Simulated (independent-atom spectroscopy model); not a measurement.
# X-ray reflectivity of MoS₂ / Si

Calculated: specular X-ray reflectivity by Parratt recursion with Névot-Croce roughness and Henke factors; no beam divergence or background; θ is the grazing angle of incidence, not 2θ. Photon energy 10000 eV; layers from the top.

```
layer  density (g/cm³)  thickness (nm)  roughness of its top (nm)
 MoS₂             4.77            9.38                       0.86
   Si             2.33       substrate                       0.27
```

```
θ (°)  log₁₀ R
  0.1    -0.01
 0.15    -0.03
  0.2    -0.18
 0.25    -0.45
  0.3    -0.83
 0.35    -1.35
  0.4    -2.09
 0.45    -3.04
  0.5    -2.74
 0.55    -2.54
  0.6    -2.58
 0.65    -2.79
  0.7    -3.17
 0.75    -3.88
  0.8    -5.67
 0.85    -4.14
  0.9    -3.80
 0.95    -3.76
    1    -3.89
 1.05    -4.17
  1.1    -4.66
 1.15    -5.30
  1.2    -5.10
 1.25    -4.79
  1.3    -4.69
 1.35    -4.74
  1.4    -4.90
 1.45    -5.14
  1.5    -5.37
 1.55    -5.46
  1.6    -5.42
 1.65    -5.39
  1.7    -5.42
 1.75    -5.50
  1.8    -5.62
 1.85    -5.73
  1.9    -5.81
 1.95    -5.86
    2    -5.90
 2.05    -5.94
  2.1    -6.00
 2.15    -6.07
  2.2    -6.15
 2.25    -6.21
  2.3    -6.28
 2.35    -6.33
  2.4    -6.39
 2.45    -6.44
  2.5    -6.51
 2.55    -6.57
```

The reflectivity stays below one half from 0.25° on. Away from its ends the grid shows 4 minima deeper than 0.02 in log₁₀ R, and log₁₀ R is -6.6 at 2.55°.
